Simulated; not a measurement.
Data:

AlN:
```cif
data_AlN
_chemical_formula_sum 'Al1 N1'
_space_group_name_H-M_alt 'P 1'
_space_group_IT_number 1
_cell_length_a 2.86042
_cell_length_b 2.86042
_cell_length_c 2.86042
_cell_angle_alpha 60.000
_cell_angle_beta 60.000
_cell_angle_gamma 60.000
loop_
_space_group_symop_operation_xyz
  'x, y, z'
loop_
_atom_site_label
_atom_site_type_symbol
_atom_site_fract_x
_atom_site_fract_y
_atom_site_fract_z
_atom_site_occupancy
Al1 Al 0.50000 0.50000 0.50000 1
N1 N 0.00000 0.00000 0.00000 1
```

This is the PBEsol-relaxed structure.

All from DFT-PBEsol with PAW potentials, unless another level is named. Predict the band gap.

4.55 eV (indirect).

And the HSE06 gap on the PBEsol cell?

6.02 eV.

Give the weight of the conduction-edge state by species (Voronoi cells).

Al 70 %, N 30 %.

What about the conduction-band minimum?

at X (3 equivalent valleys).

Space group Fm-3m (rock salt). This is a known high-pressure phase of the composition, computed here at zero pressure and temperature. The cell was relaxed with PBEsol under the symmetry of its start; whether a distortion lowers the energy is not shown.

Potentials: the later of the program's two PAW sets.
